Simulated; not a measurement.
Values for one crystal, relaxed and computed with DFT-r²SCAN with PAW potentials; other levels are named.

```yaml
volume_per_atom: 17.91 Å³
electronic_character: metallic (no gap)
Formation energy from the elements (no fitted shifts): -0.68 eV/atom
Density of states at the Fermi level: 0.54 states/eV per atom (mean over ±0.08 eV)
```

Q: Pick the material that matches.
A) LaCoSi2, Cmcm (La on 4c, Co on 4c, Si on 4c, Si on 4c)
B) CuSe, Cmcm (Cu on 8f, Cu on 4c, Se on 4c, Se on 8f)
C) NbSi2, P6_422 (Nb on 3c, Si on 6i)
D) La3Te4, I-43d (La on 12a, Te on 16c)

A: A, LaCoSi2, Cmcm (La on 4c, Co on 4c, Si on 4c, Si on 4c)

The workflow started from a Materials Project entry (that database holds measured and hypothetical structures alike); the Crystallography Open Database copy checked does not list it. Its standing as an ambient phase is unchecked. Symmetry was held in the r²SCAN relaxation; its stability against distortions is not shown here. No spin polarisation was allowed. The references are the lowest solids computed at this level, not always the standard phases. Scalar-relativistic: spin–orbit coupling is off unless named, which matters more the heavier the elements.

Potentials: the earlier of the program's two PAW sets.
